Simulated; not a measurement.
VPbO3 in space group P4mm (No. 99; Pb on 1b, V on 1a, O on 1a, O on 2c) under volume change, the unnamed program at the PBE level (PAW), shape and atoms relaxed at each volume.

```csv
V (Å³/atom),E − E(relaxed) (meV/atom),P (GPa),gap on the k-mesh (eV)
13.624,___,___,___
14.059,1.6,1.26,0.47
14.494,0.0,0.00,0.53
14.929,1.4,-1.01,0.60
15.364,___,___,___
```

Problem. Complete the blanks.

Solution. 
- 13.624, E − E(relaxed) (meV/atom): 6.9
- 13.624, P (GPa): 2.75
- 13.624, gap on the k-mesh (eV): 0.42
- 15.364, E − E(relaxed) (meV/atom): 5.2
- 15.364, P (GPa): -1.79
- 15.364, gap on the k-mesh (eV): 0.68

Problem. What does a third-order Birch–Murnaghan fit give for V₀, B₀ and B′?

Solution. V₀ = 14.50 Å³/atom, B₀ = 36.9 GPa, B′ = 6.0.

Problem. How does the gap respond to pressure near equilibrium?

Solution. dE_g/d ln V ≈ 2.2 eV, so dE_g/dP = −(dE_g/d ln V)/B₀ ≈ -59 meV/GPa (for the gap sampled on this mesh).

The workflow started from an entry of the Crystallography Open Database (COD, 300 K). Its standing as an ambient phase is unchecked. Symmetry was held in the PBE relaxation, as lowered by the spin order; its stability against distortions is not shown here. Spin order of the final state: antiferromagnetic, chosen from 4 collinear starts compared on coarse meshes (ties went to the first, and starts can fall back to one state), not a proven ground state. No Hubbard U is applied. This is a polar tetragonal perovskite, a class whose c/a ratio PBE tends to exaggerate: the cell and its softness along c depend strongly on the functional. Spin–orbit coupling is left out wherever it is not named.

Potentials: the later of the program's two PAW sets.
